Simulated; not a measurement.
An input:

Input:
```yaml
crystal:
  lattice:
    - [3.1609998695, 0.0, 0.0]
    - [-1.5804999348, 2.7375061884, 0.0]
    - [0.0, 0.0, 12.295]
  atoms:
    - { symbol: Mo, position: [0.3333333333, 0.6666666667, 0.25] }
    - { symbol: Mo, position: [0.6666666667, 0.3333333333, 0.75] }
    - { symbol: S, position: [0.3333333333, 0.6666666667, 0.6275] }
    - { symbol: S, position: [0.6666666667, 0.3333333333, 0.1275] }
    - { symbol: S, position: [0.6666666667, 0.3333333333, 0.3725] }
    - { symbol: S, position: [0.3333333333, 0.6666666667, 0.8725] }
kpoints:
  mp_grid: { grid: [9, 9, 2] }
hamiltonian:
  xc: r2scan
  dispersion: d4
  pseudopotentials: { kind: paw }
scf:
  occupations: { method: gaussian, width: 0.05 }
relax:
  f_tol: 0.02
  max_steps: 150
  cell: {}
output: { eigenvalues: true }
```

**Question.** How many symmetry operations and irreducible k-points will the run report?

**Answer.** 24 operations, 24 of 162 k-points.

**Question.** With a cutoff of 500 eV, how many plane waves at Γ?

**Answer.** 2673.

It took roughly 60 core-seconds on shared server cores.

Space group P6_3/mmc. Symmetry was held in the r²SCAN+D4 relaxation. The run is not spin-polarised.

Potentials: the later of the program's two PAW sets.

The program is a plane-wave DFT code.
